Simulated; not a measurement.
Unnamed-code input:

Unnamed-code input:
```yaml
crystal:
  lattice:
    - [3.6595132439, 0.0, 0.0]
    - [-1.829756622, 3.1692314347, 0.0]
    - [0.0, 0.0, 5.6604186876]
  atoms:
    - { symbol: Y, position: [0.3333333333, 0.6666666667, 0.75] }
    - { symbol: Y, position: [0.6666666667, 0.3333333333, 0.25] }
kpoints:
  mp_grid: { grid: [13, 13, 7] }
basis: { xc_grid: 2 }
hamiltonian:
  xc: pbe
  pseudopotentials: { kind: paw }
scf:
  occupations: { method: gaussian, width: 0.1 }
relax:
  f_tol: 0.01
  max_steps: 60
  cell: { stress_tol: 0.008 }
output: { eigenvalues: true }
```

Output (shortened):

```
Relaxation: its limit of steps is 60 (relax.max_steps)
Pseudopotentials: kind: paw
Pseudopotential: Y, paw, valence charge 11
Functional definition: PBE
Crystal: 2 atoms, lattice volume = 65.649 Å³
Basis set: ecut = 420 eV, 1267 PW (Γ), exchange–correlation on 50×50×80 points (8 copies of the dense FFT grid, shifted against one another)
Bands: 15, of which v1, the nominal top of the filled ones, is band 11 counted from 1 (10 counted from 0)
Symmetry: 24 space group operations
Space group: P63/mmc (ITA 194), of the structure as read, at distance tolerance 4.0e-5 Å
k-points: 84 of 1183
Initial wavefunctions: pseudopotential atomic-orbital guess
Eigensolver: davidson
Functional: x = pbe(κ = 0.804, μ = 0.2195149727645171), c = pbe(β = 0.06672455060314922)
SCF iter   1: F=—  HF=-7697.343478 eV  |F-HF|=—  |Δ(HF+E_count)|=         —  Δρ=1.69e-3  dr2=1.67e-3  ethr=1.77e-3  ⟨swp⟩=4.3  Hψ=5492  notcnv=0
all-band conjugate gradients solve this SCF's bands
preconditioner: auto → Kerker (q_TF=auto, 2.274 Å⁻¹)
SCF iter   2: F=—  HF=-7697.343936 eV  |F-HF|=—  |Δ(HF+E_count)|=   4.58e-4  Δρ=1.11e-3  dr2=6.91e-4  ethr=7.59e-6  ⟨swp⟩=2.0  Hψ=2709  notcnv=0
SCF iter   3: F=—  HF=-7697.344263 eV  |F-HF|=—  |Δ(HF+E_count)|=   3.27e-4  Δρ=2.44e-4  dr2=5.48e-5  ethr=3.14e-6  ⟨swp⟩=2.5  Hψ=1523  notcnv=0
SCF iter   4: F=—  HF=-7697.344243 eV  |F-HF|=—  |Δ(HF+E_count)|=   1.94e-5  Δρ=1.40e-4  dr2=8.54e-6  ethr=2.49e-7  ⟨swp⟩=2.5  Hψ=1818  notcnv=0
iter 5 did not close the SCF: its close was put off for the readings that it lacked (scf_convergence_deferred on its scf_iter line)
SCF iter   5: F=-7697.344244 eV  HF=-7697.344244 eV  |F-HF|=2.91e-9  |Δ(HF+E_count)|=   5.42e-7  Δρ=1.30e-5  dr2=6.90e-8  ethr=3.88e-8  ⟨swp⟩=2.1  Hψ=2036  notcnv=0
SCF iter   6: F=-7697.344244 eV  HF=-7697.344244 eV  |F-HF|=6.99e-9  |Δ(HF+E_count)|=   1.98e-8  Δρ=4.55e-6  dr2=1.08e-8  ethr=3.14e-10  ⟨swp⟩=2.5  Hψ=4804  notcnv=0
SCF 1 converged in 6 iterations: F = -7697.344244 eV  dr2 = 1.08e-8
relax step   1: F+E_penalty+E_count = -7697.34424391 eV  Δ(F+E_penalty+E_count) = +0.000e0 eV  max|allowed force component| = 4.626e-17 eV/Å  Δτ_max = 0.0000 Å  P = +0.103 GPa  Ω = 65.649 Å³  (6 SCF iters, dr2 threshold 1.00e-7 eV, accepted)
density extrapolation: transplant  |δρ|_rms = 1.125e-2 e/Å³  SAD shift = 1.877e-3 e/Å³
Crystal: 2 atoms, lattice volume = 65.821 Å³
Initial density: handed on by an earlier stage of this run
Initial wavefunctions: those handed on with the density
iter 1 solved again at ethr=6.39e-8 eV; its pass at ethr=3.10e-3 eV (dr2=1.41e-5 eV) is discarded
SCF iter   1: F=—  HF=-7697.344414 eV  |F-HF|=—  |Δ(HF+E_count)|=         —  Δρ=8.12e-5  dr2=2.44e-6  ethr=6.39e-8  ⟨swp⟩=3.5  Hψ=9013  notcnv=0
preconditioner: auto → Kerker (q_TF=auto, 2.273 Å⁻¹)
SCF iter   2: F=—  HF=-7697.344412 eV  |F-HF|=—  |Δ(HF+E_count)|=   2.62e-6  Δρ=4.83e-5  dr2=8.83e-7  ethr=1.11e-8  ⟨swp⟩=1.2  Hψ=1409  notcnv=0
SCF iter   3: F=-7697.344412 eV  HF=-7697.344412 eV  |F-HF|=3.89e-9  |Δ(HF+E_count)|=   2.64e-7  Δρ=4.19e-6  dr2=7.81e-9  ethr=7.74e-10  ⟨swp⟩=2.7  Hψ=4918  notcnv=0
SCF 2 converged in 3 iterations: F = -7697.344412 eV  dr2 = 7.81e-9
relax step   2: F+E_penalty+E_count = -7697.34441190 eV  Δ(F+E_penalty+E_count) = -1.680e-4 eV  max|allowed force component| = 5.551e-17 eV/Å  Δτ_max = 0.0000 Å  P = -0.008 GPa  Ω = 65.821 Å³  energy of the carried Pulay correction = -4.055e-6 eV  (3 SCF iters, dr2 threshold 1.70e-7 eV, accepted)
density extrapolation: transplant  |δρ|_rms = 1.124e-2 e/Å³  SAD shift = 4.601e-4 e/Å³
Crystal: 2 atoms, lattice volume = 65.808 Å³
iter 1 solved again at ethr=7.63e-9 eV; its pass at ethr=3.10e-3 eV (dr2=1.68e-6 eV) is discarded
SCF iter   1: F=—  HF=-7697.344424 eV  |F-HF|=—  |Δ(HF+E_count)|=         —  Δρ=2.57e-5  dr2=2.86e-7  ethr=7.63e-9  ⟨swp⟩=3.2  Hψ=9002  notcnv=0
preconditioner: auto → Kerker (q_TF=auto, 2.273 Å⁻¹)
SCF iter   2: F=—  HF=-7697.344421 eV  |F-HF|=—  |Δ(HF+E_count)|=   3.04e-6  Δρ=1.60e-5  dr2=1.14e-7  ethr=1.30e-9  ⟨swp⟩=1.0  Hψ=1264  notcnv=0
SCF iter   3: F=-7697.344421 eV  HF=-7697.344421 eV  |F-HF|=2.02e-10  |Δ(HF+E_count)|=   2.97e-8  Δρ=1.40e-6  dr2=1.05e-9  ethr=1.20e-11  ⟨swp⟩=3.1  Hψ=5049  notcnv=0
SCF 3 converged in 3 iterations: F = -7697.344421 eV  dr2 = 1.05e-9
relax step   3: F+E_penalty+E_count = -7697.34442126 eV  Δ(F+E_penalty+E_count) = -9.356e-6 eV  max|allowed force component| = 9.252e-17 eV/Å  Δτ_max = 0.0000 Å  P =  0.000 GPa  Ω = 65.808 Å³  energy of the carried Pulay correction = -3.728e-6 eV  (3 SCF iters, dr2 threshold 2.63e-9 eV, accepted)
Crystal: 2 atoms, lattice volume = 65.808 Å³
Initial wavefunctions: pseudopotential atomic-orbital guess (no wavefunctions were taken with the density)
iter 1 solved again at ethr=1.59e-7 eV; its pass at ethr=3.10e-3 eV (dr2=3.50e-5 eV) is discarded
SCF iter   1: F=—  HF=-7697.344429 eV  |F-HF|=—  |Δ(HF+E_count)|=         —  Δρ=1.83e-6  dr2=1.14e-9  ethr=1.59e-7  ⟨swp⟩=3.0  Hψ=9439  notcnv=0
preconditioner: auto → Kerker (q_TF=auto, 2.273 Å⁻¹)
SCF iter   2: F=—  HF=-7697.344425 eV  |F-HF|=—  |Δ(HF+E_count)|=   3.43e-6  Δρ=1.05e-6  dr2=4.93e-10  ethr=5.19e-12  ⟨swp⟩=3.0  Hψ=2575  notcnv=0
SCF iter   3: F=—  HF=-7697.344425 eV  |F-HF|=—  |Δ(HF+E_count)|=  2.36e-10  Δρ=3.03e-7  dr2=3.97e-11  ethr=2.24e-12  ⟨swp⟩=2.2  Hψ=1687  notcnv=0
SCF iter   4: F=—  HF=-7697.344425 eV  |F-HF|=—  |Δ(HF+E_count)|=  2.73e-12  Δρ=1.62e-7  dr2=5.68e-12  ethr=1.80e-13 (applied; sched 1.00e-12)  ⟨swp⟩=1.5  Hψ=1377  notcnv=0
SCF iter   5: F=-7697.344425 eV  HF=-7697.344425 eV  |F-HF|=1.82e-12  |Δ(HF+E_count)|=  3.64e-12  Δρ=1.80e-8  dr2=1.35e-13  ethr=1.00e-12  ⟨swp⟩=2.9  Hψ=5128  notcnv=0
SCF 4 converged in 5 iterations: F = -7697.344425 eV  dr2 = 1.35e-13
relax step   4: F+E_penalty+E_count = -7697.34442509 eV  Δ(F+E_penalty+E_count) = -3.837e-6 eV  max|allowed force component| = 4.626e-17 eV/Å  Δτ_max = 0.0000 Å  P =  0.000 GPa  Ω = 65.808 Å³  stress off target by 4.90e-4 GPa  SCF on the basis re-selected at this cell (its energy is not comparable with the rows above)  (5 SCF iters)
basis re-selected at this cell: Δ(F+E_penalty+E_count) = -3.837e-6 eV, ΔP =  0.000 GPa vs the last step
the relaxation is at rest under the 24 symmetry operations that the run kept from its start: a minimum is not shown …
SCF converged after 5 iterations
Stability not checked (too_few_readings)
Free energy (F): -7697.344425 eV
Harris-Foulkes:  -7697.344425 eV  (|F-HF|=1.82e-12)
Internal energy: -7697.321867 eV  (E = F + TS)
E sigma→0 (E₀):  -7697.333146 eV
Entropy (-TS):   -0.022558 eV (-11.279 meV/atom)
Fermi energy:    9.312243 eV
--- Per-component energies (eV) ---
  E_band       = -244.302630
  E_kinetic    = 608.768800
  E_local      = -1230.207690  (includes V_loc(G=0)·N_el)
  E_nonlocal   = 100.227445
  E_hartree    = 390.159740
  E_xc         = -345.715422
  E_vxc        = -396.858302  (∫ρ·V_xc dr)
  E_paw        = -5650.714364  (= ΣΔE_a)
  E_vpaw       = -106.552375  (= ΣTr[D̂ρ^β])
  E_aug_tail   = 0.000007  (compensation charges beyond the density's cutoff)
  E_ewald      = -1569.840384
  E_smearing   = -0.022558  (= −TS)
  E_closure    =  0.000000  (closes the sum)
  Σ components = -7697.344425   (vs F -7697.344425, Δ=0.00e0)
  [band-id]    e_kinetic+e_local+e_nonlocal+2·e_hartree+e_vxc+e_vpaw+e_augmentation_tail = -244.302634   (vs E_band -244.302630, Δ=-4.15e-6)
--- Forces (eV/Å), atoms counted from 1 ---
  atom   1  Y      0.00000000     0.00000000     0.00000000
  atom   2  Y      0.00000000     0.00000000     0.00000000
  max |Σ_I F_I| component: 1.85e-17 eV/Å
--- Stress (GPa, compression-positive) ---
       -0.000442       0.000000       0.000000
        0.000000      -0.000442       0.000000
        0.000000       0.000000       0.000490
  P = ⅓ Tr σ = -0.0001 GPa (-0.001 kbar)
  The stress holds the Pulay correction. Without it, at fixed plane waves, as pw.x and ABINIT print it: P = -0.0039 GPa
  The stress includes an estimate of the error left by incomplete SCF convergence (largest component 0.0000 GPa).
--- Band table (eV; the first three rows and the last of 84) ---
  k-point 0: bands = ["-33.3472", "-33.2710", "-13.6400", "-13.1673", "-13.1673", "-13.0737", "-13.0737", "-13.0340", "4.6689", "7.4857", "10.2546", "11.0458", "11.0458", "11.4321", "11.6687"]
  k-point 1: bands = ["-33.3434", "-33.2748", "-13.6116", "-13.1627", "-13.1627", "-13.0783", "-13.0783", "-13.0658", "4.8037", "7.3915", "10.1328", "10.9646", "10.9646", "11.2989", "11.5484"]
  k-point 2: bands = ["-33.3330", "-33.2855", "-13.5313", "-13.1538", "-13.1498", "-13.1498", "-13.0914", "-13.0914", "5.1909", "7.0485", "10.0029", "10.8721", "10.8721", "10.9468", "11.2888"]
  k-point 83: bands = ["-33.2727", "-33.2710", "-13.5174", "-13.5122", "-13.3798", "-13.3371", "-13.1451", "-13.1356", "8.6480", "8.6765", "9.1029", "9.2343", "9.6894", "9.8238", "11.8512"]
  band table: 15 of 15 bands, residual norms ≤ 1.0e-3 eV
--- Relaxed structure (3 steps of the walk, 3 accepted, 1 SCFs on fresh bases) ---
  F+E_penalty+E_count = -7697.34442509 eV   max|allowed force component| = 4.626e-17 eV/Å   (the final SCF, on the basis selected at the relaxed cell)
to start a new deck from the relaxed geometry:
  cell:  # Å, volume = 65.8079 Å³
    - [3.6575826917438965, 2.8852385247423944e-11, 0.0]
    - [-1.828791345896935, 3.1675595274780557, 0.0]
    - [0.0, 0.0, 5.68014387680406]
  atoms:
    - { symbol: Y, position: [0.3333333333333333, 0.6666666666666667, 0.75] }
    - { symbol: Y, position: [0.6666666666666667, 0.3333333333333333, 0.25] }
```

Cost: about 14 core-seconds (a rough figure) on shared cores.

Space group P6_3/mmc (hcp (Mg type)). Symmetry was held in the PBE relaxation. No spin polarisation was allowed. Scalar-relativistic: spin–orbit coupling is off unless named, which matters more the heavier the elements.

Potentials: the later of the program's two PAW sets.

The unnamed code is a plane-wave DFT program.
